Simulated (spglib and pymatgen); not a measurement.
Space group Pm-3m (No. 221); a = 4.9375 Å, b = 4.9375 Å, c = 4.9375 Å, α = 90.00°, β = 90.00°, γ = 90.00°

| atom | site | symmetry | x | y | z |
|---|---|---|---|---|---|
| Eu | 1a | m-3m | 0.0000 | 0.0000 | 0.0000 |
| Pb | 3c | 4/mm.m | 0.0000 | 0.5000 | 0.5000 |

Decompose the zone-centre vibrations into irreducible representations and say which are IR or Raman active.

Point group m-3m, 4 atoms in the primitive cell, 12 modes. Γ = 3T1u + T2u. Acoustic: T1u. IR active: 2T1u. Raman active: none. Silent: T2u. (Labels as in phonopy's character tables, standard setting.)

State what symmetry allows for the dielectric, piezoelectric and elastic tensors.


- Point group = m-3m
- Centre of inversion = yes
- Chiral (Sohncke) group = no
- Spontaneous polarisation = forbidden
- Dielectric tensor = 1 independent; non-zero ε11, ε22, ε33
- Piezoelectric tensor = all zero
- Elastic tensor = 3 independent; non-zero C11, C12, C13, C22, C23, C33, C44, C55, C66

(Cartesian frame: a along x, b in the xy plane; Voigt indices.)

The structure is the DFT-relaxed one (GGA, GGA+U or r2SCAN) of Materials Project entry mp-20309. Analysis: spglib and pymatgen, 0.01 Å.
